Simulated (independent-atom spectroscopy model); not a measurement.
**X-ray reflectivity of In / SrTiO₃ / Ti / Si**

Calculated: specular X-ray reflectivity by Parratt recursion with Névot-Croce roughness and Henke factors; no beam divergence or background; θ is the grazing angle of incidence, not 2θ. Photon energy 6930.3 eV; layers from the top.

```csv
layer,density (g/cm³),thickness (nm),roughness of its top (nm)
In,6.81,15,0.77
SrTiO₃,5,11.9,0.68
Ti,4.38,3.8,0.26
Si,2.33,substrate,0.75
```

(θ (°), log₁₀ R): (0.090, -0.03), (0.130, -0.04), (0.170, -0.05), (0.210, -0.07), (0.250, -0.09), (0.290, -0.12), (0.330, -0.16), (0.370, -0.26), (0.410, -0.50), (0.450, -0.69), (0.490, -1.15), (0.530, -1.67), (0.570, -1.56), (0.610, -1.75), (0.650, -1.89), (0.690, -1.90), (0.730, -2.13), (0.770, -2.60), (0.810, -2.69), (0.850, -2.63), (0.890, -2.74), (0.930, -2.76), (0.970, -2.72), (1.010, -2.89), (1.050, -3.35), (1.090, -3.54), (1.130, -3.36), (1.170, -3.50), (1.210, -3.77), (1.250, -3.55), (1.290, -3.39), (1.330, -3.57), (1.370, -4.21), (1.410, -4.55), (1.450, -4.05), (1.490, -4.09), (1.530, -4.56), (1.570, -4.54), (1.610, -4.18), (1.650, -4.19)

The reflectivity stays below one half from 0.41° on. Away from its ends the grid shows 7 minima deeper than 0.02 in log₁₀ R, and log₁₀ R is -4.2 at 1.65°.
